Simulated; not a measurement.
Here is the system:

W₂NCl₈:
```cif
data_Cl8NW2
_chemical_formula_sum 'W2 N1 Cl8'
_space_group_name_H-M_alt 'P 1'
_space_group_IT_number 1
_cell_length_a 6.95700
_cell_length_b 6.36982
_cell_length_c 6.30462
_cell_angle_alpha 96.970
_cell_angle_beta 98.392
_cell_angle_gamma 90.000
loop_
_space_group_symop_operation_xyz
  'x, y, z'
loop_
_atom_site_label
_atom_site_type_symbol
_atom_site_fract_x
_atom_site_fract_y
_atom_site_fract_z
_atom_site_occupancy
W1 W 0.23175 0.59430 0.94729 1
W2 W 0.76825 0.40570 0.05271 1
N1 N 0.00000 0.50000 0.00000 1
Cl1 Cl 0.77602 0.61413 0.37396 1
Cl2 Cl 0.22398 0.38587 0.62604 1
Cl3 Cl 0.41069 0.30709 0.11170 1
Cl4 Cl 0.58931 0.69291 0.88830 1
Cl5 Cl 0.69028 0.20736 0.72518 1
Cl6 Cl 0.30972 0.79264 0.27482 1
Cl7 Cl 0.87303 0.12002 0.21697 1
Cl8 Cl 0.12697 0.87998 0.78303 1
```
The run is spin-polarised.

This is the r²SCAN+D4-relaxed structure.

### Question
All from DFT-r²SCAN+D4 with PAW potentials, unless another level is named. Give the Bader charges.

### Answer
W +2.41, N -1.06, Cl -0.57 to -0.44 e.

Space group P-1. The workflow started from a Materials Project entry (that database holds measured and hypothetical structures alike); the Crystallography Open Database copy checked does not list it. Entries of such low symmetry are often ordered models of mixed-site phases. Whether it is the stable phase at ambient conditions was not checked. The cell was relaxed with r²SCAN+D4 under the symmetry of its start; whether a distortion lowers the energy is not shown. Spin order of the final state: ferromagnetic, chosen from 2 collinear starts compared on coarse meshes (ties went to the first, and starts can fall back to one state), not a proven ground state. Other orbital occupations within this spin state were not tried. No Hubbard U is applied. Scalar-relativistic: spin–orbit coupling is off unless named, which matters more the heavier the elements.

Potentials: the later of the program's two PAW sets.
